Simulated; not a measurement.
HfO$_{2}$:
```yaml
crystal:
  lattice:
    - [0.00000, 2.50089, 2.50089]
    - [2.50089, 0.00000, 2.50089]
    - [2.50089, 2.50089, 0.00000]
  atoms:
    - { symbol: Hf, position: [0.00000, 0.00000, 0.00000] }
    - { symbol: O, position: [0.75000, 0.75000, 0.75000] }
    - { symbol: O, position: [0.25000, 0.25000, 0.25000] }
```

Cartesian axes are those of the cell as given.

### Question
Give the high-frequency dielectric tensor and the Born effective charge tensors of the independent atoms from DFPT, plane-wave PAW LDA.

### Answer

ε∞:
```
5.40  0.00  0.00
0.00  5.40  0.00
0.00  0.00  5.40
```
Z* of atom 1 (Hf), rows: field, columns: displacement, in e:
```
5.59  0.00  0.00
0.00  5.59  0.00
0.00  0.00  5.59
```
Z* of atom 2 (O), rows: field, columns: displacement, in e:
```
-2.79   0.00   0.00
 0.00  -2.79   0.00
 0.00   0.00  -2.79
```

Space group Fm-3m (fluorite). This is a known high-temperature phase of the composition, computed here at zero pressure and temperature. The cell was relaxed with LDA under the symmetry of its start. At this level the phase is dynamically unstable (imaginary phonons). No spin polarisation was allowed. Spin–orbit coupling is left out wherever it is not named.

Potentials: the earlier of the program's two PAW sets. The files were generated under PBE; for other functionals the program regenerates the frozen cores, and for LDA and PBEsol the local potential too.
